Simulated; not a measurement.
# How far is this La₃YbAs from the hull?

All numbers below come from an electronic-structure code, DFT PBE, scalar-relativistic, plane waves, PAW. Settings: cutoff 420 eV, Γ-centred meshes spaced at most about 0.3 Å⁻¹, and about 0.25 Å⁻¹ or finer for metals (2π included), Gaussian smearing. No spin polarisation.

The zero of energy is the elements' standard structures at the same level; no fitted shifts are applied.

Temperature and zero-point effects are left out. The reference form of As is held partly by dispersion forces, which this level lacks. The 4f shell of Yb is treated without a Hubbard U.

The competitors are the elements and 4 reference phases of this chemical system (from databases or known types: LaAs, LaAs2, Yb4As3, YbAs), relaxed at the same level; other known phases may be missing.

The candidate was reached from: random cell.

```
La Yb As
1.0
     5.84834    0.00000    0.00000
     0.00000    5.84834    0.00000
     0.00000    0.00000    5.84834
La Yb As
3 1 1
Cartesian
  2.9242 0.0000 0.0000
  0.0000 2.9242 0.0000
  0.0000 0.0000 2.9242
  2.9242 2.9242 2.9242
  0.0000 0.0000 0.0000
```

The lowest competing mixture at this composition:

```json
{"phase": "La", "space group": "-", "source": "element", "share of atoms": "0.4000", "ΔE_f (eV/atom)": "0.000"}
{"phase": "Yb", "space group": "-", "source": "element", "share of atoms": "0.2000", "ΔE_f (eV/atom)": "0.000"}
{"phase": "LaAs", "space group": "Fm-3m (No. 225)", "source": "Materials Project", "share of atoms": "0.4000", "ΔE_f (eV/atom)": "-1.566"}
```

Question: What are the hull's energy here, the candidate's formation energy and its margin?

Answer: The hull lies at -0.626 eV/atom, the weighted sum of the last column. The candidate has -0.402 eV/atom, which is 0.22 eV/atom above it. The candidate matches no cell in the subsets of the Crystallography Open Database and the Materials Project at hand. A phase this far over the hull is unlikely to be made. It has the antiperovskite type.
